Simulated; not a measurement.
PRu (CsCl type), relaxed with PBE (plane waves, PAW): a = 2.947 Å, b = 2.947 Å, c = 2.947 Å, α = 90.00°, β = 90.00°, γ = 90.00°.

| Property | Result |
|---|---|
| ΔH_f (eV/atom) | -0.22 |
| B₀ by P(V) fit (GPa) | 235 |

Problem. The same phase is relaxed and computed with PBEsol in the same code. What are the cell and these values now?

Solution. a = 2.915 Å, b = 2.915 Å, c = 2.915 Å, α = 90.00°, β = 90.00°, γ = 90.00°.

ΔH_f (eV/atom): -0.32
B₀ by P(V) fit (GPa): 265

Constructed cells (a structure type filled with these elements, in neither database checked): PRu, CsCl type. All cells were relaxed under the symmetry of their starts (and spin orders); stability against distortions was not tested throughout. Named crystals with no word on spin ran without spin polarisation. Scalar-relativistic: spin–orbit coupling is off unless named, which matters more the heavier the elements.

Potentials: the earlier of the program's two PAW sets. The files were generated under PBE; for other functionals the program regenerates the frozen cores, and for LDA and PBEsol the local potential too.

The program is a plane-wave DFT code.

Formation energies count from the lowest solids of the elements computed at the same level, not from gases.
